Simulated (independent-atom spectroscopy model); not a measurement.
**X-ray reflectivity of LiF / Cr / Si**

Calculated: specular X-ray reflectivity by Parratt recursion with Névot-Croce roughness and Henke factors; no beam divergence or background; θ is the grazing angle of incidence, not 2θ. Photon energy 10000 eV; layers from the top.

```
layer  density (g/cm³)  thickness (nm)  roughness of its top (nm)
  LiF             2.45            2.73                        0.2
   Cr             6.23            26.6                       0.91
   Si             2.33       substrate                       0.28
```

(θ (°), log₁₀ R): (0.080, -0.01), (0.110, -0.02), (0.140, -0.02), (0.170, -0.03), (0.200, -0.05), (0.230, -0.07), (0.260, -0.13), (0.290, -0.44), (0.320, -1.08), (0.350, -1.11), (0.380, -2.40), (0.410, -1.68), (0.440, -1.82), (0.470, -3.17), (0.500, -2.56), (0.530, -2.33), (0.560, -2.82), (0.590, -3.58), (0.620, -3.01), (0.650, -3.06), (0.680, -3.32), (0.710, -3.34), (0.740, -3.52), (0.770, -3.74), (0.800, -3.41), (0.830, -3.37), (0.860, -3.89), (0.890, -4.26), (0.920, -3.52), (0.950, -3.47), (0.980, -4.08), (1.010, -4.62), (1.040, -3.68), (1.070, -3.62), (1.100, -4.21), (1.130, -4.93), (1.160, -3.87), (1.190, -3.80), (1.220, -4.37), (1.250, -5.23), (1.280, -4.08), (1.310, -4.00), (1.340, -4.55), (1.370, -5.47), (1.400, -4.30), (1.430, -4.21), (1.460, -4.75), (1.490, -5.62), (1.520, -4.49), (1.550, -4.41), (1.580, -4.97), (1.610, -5.70), (1.640, -4.66), (1.670, -4.59), (1.700, -5.18), (1.730, -5.79), (1.760, -4.81), (1.790, -4.76), (1.820, -5.37), (1.850, -5.89)

The reflectivity stays below one half from 0.29° on. Away from its ends the grid shows 12 minima deeper than 0.02 in log₁₀ R, and log₁₀ R is -5.9 at 1.85°.
